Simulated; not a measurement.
## A decomposition energy, worked out: Si2B2Te

The calculation used DFT PBE, scalar-relativistic, plane waves, PAW. Settings: cutoff 420 eV, Γ-centred meshes spaced at most about 0.3 Å⁻¹, and about 0.25 Å⁻¹ or finer for metals (2π included), Gaussian smearing. No spin polarisation.

Energies over the elements count from the elements' standard structures at the same level, with no fitted energy shifts.

All energies are static (0 K, no zero-point motion). Spin–orbit coupling, which can matter for Te, is left out. The reference form of Te is held partly by dispersion forces, which this level lacks.

A trial structure of Si2B2Te (reached from: Ag2PdO2 type (Immm); relaxed: space group Immm (No. 71), a = 3.377 Å, b = 3.907 Å, c = 11.712 Å) has a formation energy of 0.540 eV/atom. At its composition the lowest mixture among the elements and 5 reference phases computed alike (others may be missing) consists of these:

```csv
phase,source,ΔE_f (eV/atom)
Si (solid),element,-0.001
Te (solid),element,0.000
SiB3 (Imma),Materials Project,-0.040
```

The lowest database cell of Si (-0.001) lies slightly below the reference, hence the non-zero entry.

Question: Write the balanced decomposition and find its energy per atom, per formula unit and per mole of formula units.

Answer: Balancing Si, B and Te gives 3 Si2B2Te → 4 Si + 3 Te + 2 SiB3. The left side holds 15 atoms, and the products take 4/15 (Si), 3/15 (Te) and 8/15 (SiB3) of them. The mixture therefore lies at 4/15 × (-0.001) + 3/15 × (0.000) + 8/15 × (-0.040) = -0.022 eV/atom. The reaction energy is -0.022 − (0.540) = -0.562 eV/atom. Times 5 atoms that is -2.810 eV per Si2B2Te, and times 96.485 it is -271 kJ per mole of Si2B2Te. Decomposition is downhill, so the trial structure is unstable against this mixture.
